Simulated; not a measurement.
Task: Name crystals whose computed values (the unnamed program at the PBEsol level (PAW)) fall in these windows: Θ_D (K) 260 to 350; G_Hill (GPa) 31 to 44.

Result: 

```tsv
crystal	Θ_D (K)	G_Hill (GPa)
Ga, α-Ga	308	37.6
Zn2SeS, R3m (Zn on 3a, Zn on 3a, Se on 3a, S on 3a)	309	31.5
BaSi2, P4_332 (Ba on 4a, Si on 8c)	320	34.5
GaAs, P6_3mc (Ga on 2b, As on 2b, Ga on 2a, As on 2a)	333	43.0
CdWO4, P2/c (Cd on 2f, W on 2e, O on 4g, O on 4g)	324	40.2
```
Others may fit too.

Not the usual ambient phase: GaAs, P6_3mc (Ga on 2b, As on 2b, Ga on 2a, As on 2a). Standing as an ambient phase not checked: Zn2SeS, R3m (Zn on 3a, Zn on 3a, Se on 3a, S on 3a); BaSi2, P4_332 (Ba on 4a, Si on 8c); CdWO4, P2/c (Cd on 2f, W on 2e, O on 4g, O on 4g). All cells were relaxed under the symmetry of their starts (and spin orders); stability against distortions was not tested throughout. Rows with no word on spin ran without spin polarisation. Scalar-relativistic: spin–orbit coupling is off unless named, which matters more the heavier the elements.

Potentials: the later of the program's two PAW sets.
